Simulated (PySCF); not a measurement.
# H4Al2F2, the fluorine-bridged dimer Al2(μ-F)2H4, point group D2h (SMILES [F][AlH2].[F][AlH2], which leaves out the bridging bonds): values from several kinds of calculation

**Molecular properties.** Dipole moment: 0.00 D (HF/def2-TZVP, PySCF) [1]. Dipole moment: 0.00 D (HF/def2-TZVP, PySCF) [2]. Dipole moment: 0.00 D (PBE/def2-TZVP, PySCF) [1]. Highest occupied level: -11.93 eV (HF/def2-TZVP, PySCF) [2]. Highest occupied level: -11.94 eV (HF/def2-TZVP, PySCF) [1]. Highest occupied level: -7.31 eV (PBE/def2-TZVP, PySCF) [1]. Mean static polarisability: 45.2 bohr³ (HF/def2-TZVP, PySCF) [1]. Mean static polarisability: 45.3 bohr³ (HF/def2-TZVP, PySCF) [2]. Mean static polarisability: 52.4 bohr³ (PBE/def2-TZVP, PySCF) [1]. Orbital gap: 13.91 eV (HF/def2-TZVP, PySCF) [1]. Orbital gap: 13.89 eV (HF/def2-TZVP, PySCF) [2]. Orbital gap: 5.77 eV (PBE/def2-TZVP, PySCF) [1].

[1] gas phase, geometry ωB97X-D3(BJ)/def2-SVP. [2] gas phase, geometry r2SCAN-D4/def2-SVP.

Levels differ between rows, so values are not all on one footing.
